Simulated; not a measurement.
Problem. Each is relaxed and computed with plane-wave PAW PBE. Which is the only metal?
A) GaAs, rock salt
B) AlGaAs2, P-4m2 (Pearson symbol tP8)
C) AlGa3As4, P-4m2 (Pearson symbol tP8)
D) AlAs, zinc blende

Solution. A, GaAs, rock salt. GaAs: metal; AlGaAs2: gap 0.90 eV (direct); AlGa3As4: gap 0.53 eV (direct); AlAs: gap 1.50 eV (indirect). Typed or built starts, not in the databases checked: GaAs, rock salt; AlGaAs2, P-4m2 (Pearson symbol tP8); AlGa3As4, P-4m2 (Pearson symbol tP8). Not the usual ambient phase: GaAs, rock salt. All cells were relaxed under the symmetry of their starts (and spin orders); stability against distortions was not tested throughout. Spin–orbit coupling is left out wherever it is not named.

Potentials: the earlier of the program's two PAW sets.
